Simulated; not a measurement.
## Phonons of Li₂Pd

Method: r²SCAN, scalar-relativistic; no spin polarisation; PAW, 500 eV, Gaussian smearing of 0.15 eV. The datasets are the program's generated set soft_2.

```xyz
3
Lattice="4.2311 0.0000 0.0000 -2.1155 3.6642 0.0000 0.0000 0.0000 2.6830" Properties=species:S:1:pos:R:3 pbc="T T T"
Li    0.0000    2.4428    1.3415
Li    2.1155    1.2214    1.3415
Pd    0.0000    0.0000    0.0000
```

The chain of runs began from a cell as deposited in COD, expanded in volume.

Force constants come from finite displacements in a 2×2×2 supercell (the unit cell's 10×10×12 k-mesh, folded to it); the long-range dipole term is not included. Points in reciprocal vectors of this cell: Γ = (0.000, 0.000, 0.000), M = (0.500, 0.000, 0.000), K = (0.333, 0.333, 0.000), A = (0.000, 0.000, 0.500), L = (0.500, 0.000, 0.500), H = (0.333, 0.333, 0.500).

Question: Is the structure dynamically stable along this path, and where does the spectrum end?

Answer: No: a branch is imaginary, down to 121i cm⁻¹ at Γ. The highest frequency is 470 cm⁻¹, at Γ. Points that don't fit the supercell are interpolated.

Frequencies at the named points (cm⁻¹, imaginary ones negative):
| point | ω (cm⁻¹) |
| --- | --- |
| Γ | -121 0 0 0 182 229 229 470 470 |
| M | -36 77 79 88 114 183 279 416 442 |
| K | 64 83 83 84 84 148 344 344 463 |
| A | 95 95 191 192 192 344 423 423 435 |
| L | 84 92 158 188 275 363 373 392 461 |
| H | 87 87 140 190 337 337 376 376 456 |

The compound is known in this structure, so the unstable mode may be the calculation's: soft modes are sensitive to the volume, the k-mesh, the supercell and spin–orbit coupling, and real crystals can be held by temperature.

The crystal is a metal or nearly so; low and unstable modes depend on mesh and smearing.

Cost: 14 min on 4 threads of Arm Neoverse V2 (shared host), peak memory 6.8 GiB.
